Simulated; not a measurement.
CeB₂Ir₃:
```xyz
6
Lattice="5.5663 0.0000 0.0000 -2.7832 4.8206 0.0000 0.0000 0.0000 3.0392" Properties=species:S:1:pos:R:3 pbc="T T T"
Ir     2.7832     0.0000     1.5196
Ir     1.3916     2.4103     1.5196
Ir    -1.3916     2.4103     1.5196
B      0.0000     3.2137     0.0000
B      2.7832     1.6069     0.0000
Ce     0.0000     0.0000     0.0000
```
Starting moments (μB, in the order of the atoms Ir Ir Ir B B Ce): 0.0 0.0 0.0 0.0 0.0 1.0.

Relaxed with r²SCAN. Special points in fractions of this cell's reciprocal vectors: Γ (0.000, 0.000, 0.000); M (0.500, 0.000, 0.000); K (0.333, 0.333, 0.000); A (0.000, 0.000, 0.500); L (0.500, 0.000, 0.500); H (0.333, 0.333, 0.500).

Q: List the band energies nearest the Fermi level at these points for r²SCAN in a plane-wave PAW code.

A: In eV from the Fermi level; about four levels below and three above (degenerate sets whole), none deeper than 8.9 eV; points with the same levels are listed once.

```tsv
k	below	above
Γ ↑	-1.27 -1.27 -1.08 -0.25	0.21 0.40 0.65
M ↑	-2.30 -2.02 -1.30 -0.72	0.47 0.56 0.68
K ↑	-2.00 -2.00 -1.79 -0.67	0.50 0.54 0.68
A ↑	-1.97 -1.97 -1.61 -1.61 -0.61	0.14 0.14 0.20
L ↑	-0.86 -0.40 -0.26 -0.10	0.15 0.51 0.65
H ↑	-0.67 -0.27 -0.15 -0.15	0.51 0.51 0.63
Γ ↓	-1.42 -1.42 -1.25 -1.25 -1.12	0.77 0.79 0.93
M ↓	-2.41 -2.33 -2.02 -1.31	0.75 1.05 1.10
K ↓	-2.03 -2.02 -2.02 -1.79	0.77 1.03 1.11
A ↓	-1.96 -1.96 -1.42 -1.42 -0.36	0.12 0.12 0.87
L ↓	-1.62 -0.79 -0.28 -0.05	0.13 1.10 1.11
H ↓	-0.70 -0.57 -0.17 -0.17	1.08 1.16 1.16
```

Space group P6/mmm. The workflow started from an entry of the Crystallography Open Database (COD). Its standing as an ambient phase is unchecked. Symmetry was held in the r²SCAN relaxation; its stability against distortions is not shown here. Spin order of the final state: ferromagnetic, the only order run, not a proven ground state. The 4f shell is in the valence, and the state reached may lie above the lowest one. Other orbital occupations within this spin state were not tried. No Hubbard U is applied. Spin–orbit coupling is left out wherever it is not named.

Potentials: the later of the program's two PAW sets.
